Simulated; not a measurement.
Method: DFT PBE+D3(BJ), scalar-relativistic, plane waves, PAW. Settings: cutoff 420 eV, Γ-centred meshes spaced at most about 0.3 Å⁻¹, and about 0.25 Å⁻¹ or finer for metals (2π included), Gaussian smearing. No spin polarisation.

All energies are static (0 K, no zero-point motion).

Two forms of TaSeS were relaxed alike.

A.

```
CELL_PARAMETERS angstrom
3.38283 0.00000 0.00000
-1.69141 2.92962 0.00000
0.00000 0.00000 5.94635
ATOMIC_POSITIONS crystal
Ta 0.00000 0.00000 0.01094
Se 0.66667 0.33333 0.72431
S 0.33333 0.66667 0.26475
```

B.

```
CELL_PARAMETERS angstrom
3.38619 0.00000 0.00000
-1.69309 2.93252 0.00000
0.00000 0.00000 11.95866
ATOMIC_POSITIONS crystal
Ta 0.00000 0.00000 0.73746
Ta 0.00000 0.00000 0.26254
Se 0.66667 0.33333 0.87996
Se 0.33333 0.66667 0.12004
S 0.33333 0.66667 0.61169
S 0.66667 0.33333 0.38831
```

Question: Which would you expect to be lower, and how large is the difference?

Answer: They are level within the accuracy (3 meV/atom apart, with A the lower in these runs). A has space group P3m1 (No. 156), 19.6 Å³/atom and no gap on its mesh; B has space group P-3m1 (No. 164), 19.8 Å³/atom and no gap. Counting S or Se atoms around Ta (for each partner element, those within 1.25 times its shortest distance or 1.15 times the sum of covalent radii, where it is the nearest in units of that sum or under 1.3), A and B both have Ta 6. Origin: A, reached from a Materials Project cell; B, invented. Shaken at random and relaxed again, B came back. Checks on B: phonons real on a 3×3×1 q mesh, imaginary between its points (to 41i cm⁻¹, which can come from the interpolation).

For metals, differences of a few meV/atom aren't resolved. These runs have no spin–orbit coupling, which can matter for Ta. In P3m1 an odd number of electrons in the primitive cell allows no gap without spin; a larger cell or a magnetic state could open one. A magnetic state wasn't ruled out in cells without spin, among them P3m1. Cells without such a test can be saddle points.
